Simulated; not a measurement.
A starting guess for In₂Pt:

```
CELL_PARAMETERS angstrom
      0.00000     4.29889     4.29889
      4.29889     0.00000     4.29889
      4.29889     4.29889     0.00000
ATOMIC_POSITIONS crystal
  In 0.62500 0.62500 0.62500
  In 0.12500 0.62500 0.62500
  In 0.62500 0.12500 0.62500
  In 0.62500 0.62500 0.12500
  Pt 0.25000 0.25000 0.25000
  Pt 0.00000 0.00000 0.00000
```

Q: What pressure does PBEsol (plane waves, PAW) find here?

A: -9.5 GPa.

Q: Cell and atoms are relaxed under the start's symmetry. What changes?

A: The volume shrinks by 20.8 % and the energy changes by -212 meV/atom; space group Fd-3m. Structure at the end of this first relaxation, on a coarse k-mesh:
```
CELL_PARAMETERS angstrom
      0.00000     3.97815     3.97815
      3.97815     0.00000     3.97815
      3.97815     3.97815     0.00000
ATOMIC_POSITIONS crystal
  In 0.62500 0.62500 0.62500
  In 0.12500 0.62500 0.62500
  In 0.62500 0.12500 0.62500
  In 0.62500 0.62500 0.12500
  Pt 0.25000 0.25000 0.25000
  Pt 0.00000 0.00000 0.00000
```

A made-up cell: these elements were put on the sites of a structure type; neither database checked (COD, Materials Project) lists it. COD files the formula under space group No. 225, so this cell is another polymorph or a model. Whether it is the stable phase at ambient conditions was not checked. Symmetry was held in the PBEsol relaxation; whether a distortion lowers the energy is not shown. The run is not spin-polarised. Scalar-relativistic: spin–orbit coupling is off unless named, which matters more the heavier the elements.

Potentials: the earlier of the program's two PAW sets. The files were generated under PBE; for other functionals the program regenerates the frozen cores, and for LDA and PBEsol the local potential too.
